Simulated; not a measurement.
CaC₂ (MoSi2 or CaC2 type, I4/mmm), the unnamed program at the PBE level (PAW). The conduction-band minimum lies at X, with 2 equivalent valleys. Second derivatives d²E/dk² of the lowest band at one valley (eV·Å²), along Cartesian directions:

```json
[
 {"direction": "[100]", "d²E/dk²": "13.27"},
 {"direction": "[010]", "d²E/dk²": "13.27"},
 {"direction": "[001]", "d²E/dk²": "23.27"},
 {"direction": "[110]", "d²E/dk²": "5.231"},
 {"direction": "[101]", "d²E/dk²": "18.27"},
 {"direction": "[011]", "d²E/dk²": "18.27"}
]
```

Find the principal effective masses, the density-of-states mass and the conductivity mass.

Off-diagonal terms follow from H_xy = H[110] − (H_xx + H_yy)/2, and m*/mₑ = 7.620 eV·Å² over each eigenvalue: 0.33, 0.36, 1.5. One valley's DOS mass (m₁m₂m₃)^(1/3) = 0.55, conductivity mass 3/(Σ 1/mᵢ) = 0.46 mₑ.

What effective density of states Nc follows at 300 K for parabolic valleys?

Nc = 2.509e19 × 2 × (0.55)^(3/2) ≈ 2.0e19 cm⁻³.

The workflow started from a Materials Project entry (that database holds measured and hypothetical structures alike); the Crystallography Open Database copy checked does not list it. COD files the formula under space group No. 2, so this cell is another polymorph or a model. Its standing as an ambient phase is unchecked. Symmetry was held in the PBE relaxation; whether a distortion lowers the energy is not shown.

Potentials: the later of the program's two PAW sets.

Edges and masses are those of Kohn–Sham bands, whose gap is no quasiparticle gap.
